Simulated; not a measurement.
BAs (zinc blende, space group No. 216) under volume change, PBEsol in a plane-wave PAW code, scaled uniformly.

```
V (Å³/atom)  E − E(relaxed) (meV/atom)  P (GPa)  gap on the k-mesh (eV)
-----------  -------------------------  -------  ----------------------
12.328                            56.3    16.02                    0.98
12.735                            23.7     9.84                    1.02
13.141                             5.6     4.54                    1.05
13.547                             0.0    -0.01                    1.08
13.954                             5.1    -3.91                    1.11
14.360                            19.4    -7.26                    1.14
14.767                            41.5   -10.13                    1.16
```

Q: What does a third-order Birch–Murnaghan fit give for V₀, B₀ and B′?

A: V₀ = 13.55 Å³/atom, B₀ = 140 GPa, B′ = 4.1.

Q: How does the gap respond to pressure near equilibrium?

A: dE_g/d ln V ≈ 1.0 eV, so dE_g/dP = −(dE_g/d ln V)/B₀ ≈ -7.0 meV/GPa (for the gap sampled on this mesh).

Space group F-43m (zinc blende). Symmetry was held in the PBEsol relaxation. Spin–orbit coupling is left out wherever it is not named.

Potentials: the earlier of the program's two PAW sets. The files were generated under PBE; for other functionals the program regenerates the frozen cores, and for LDA and PBEsol the local potential too.
